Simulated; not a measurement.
A starting guess for LaN:

```yaml
crystal:
  lattice:
    - [10.30772, 0.00000, 0.00000]
    - [0.00000, 3.58358, 0.00000]
    - [0.00000, 0.00000, 4.23335]
  atoms:
    - { symbol: La, position: [0.12210, 0.25000, 0.12770] }
    - { symbol: La, position: [0.37790, 0.75000, 0.62770] }
    - { symbol: La, position: [0.87790, 0.75000, 0.87230] }
    - { symbol: La, position: [0.62210, 0.25000, 0.37230] }
    - { symbol: N, position: [0.84950, 0.25000, 0.50230] }
    - { symbol: N, position: [0.65050, 0.75000, 0.00230] }
    - { symbol: N, position: [0.15050, 0.75000, 0.49770] }
    - { symbol: N, position: [0.34950, 0.25000, 0.99770] }
```

Problem. What pressure and largest force component does r²SCAN in a plane-wave PAW code find here?

Solution. -5.0 GPa and 1.81 eV/Å.

Problem. Cell and atoms are relaxed under the start's symmetry. What changes?

Solution. The volume shrinks by 4.4 % and the energy changes by -460 meV/atom; space group Pnma. Structure at the end of this first relaxation, on a coarse k-mesh:
```yaml
crystal:
  lattice:
    - [10.60320, 0.00000, 0.00000]
    - [0.00000, 3.75580, 0.00000]
    - [0.00000, 0.00000, 3.75509]
  atoms:
    - { symbol: La, position: [0.12474, 0.25000, 0.25875] }
    - { symbol: La, position: [0.37526, 0.75000, 0.75875] }
    - { symbol: La, position: [0.87526, 0.75000, 0.74125] }
    - { symbol: La, position: [0.62474, 0.25000, 0.24125] }
    - { symbol: N, position: [0.87628, 0.25000, 0.27020] }
    - { symbol: N, position: [0.62372, 0.75000, 0.77020] }
    - { symbol: N, position: [0.12372, 0.75000, 0.72980] }
    - { symbol: N, position: [0.37628, 0.25000, 0.22980] }
```

The start of the workflow was typed in or built on a structure type; neither database checked (COD, Materials Project) lists it. COD files the formula under space group No. 225 (rocksalt). The start is a hypothetical model, and it relaxes almost into that rocksalt structure: the final cell is a slightly distorted rocksalt supercell, described in Pnma, and not a clearly separate polymorph. Symmetry was held in the r²SCAN relaxation; its stability against distortions is not shown here. Scalar-relativistic: spin–orbit coupling is off unless named, which matters more the heavier the elements.

Potentials: the later of the program's two PAW sets.
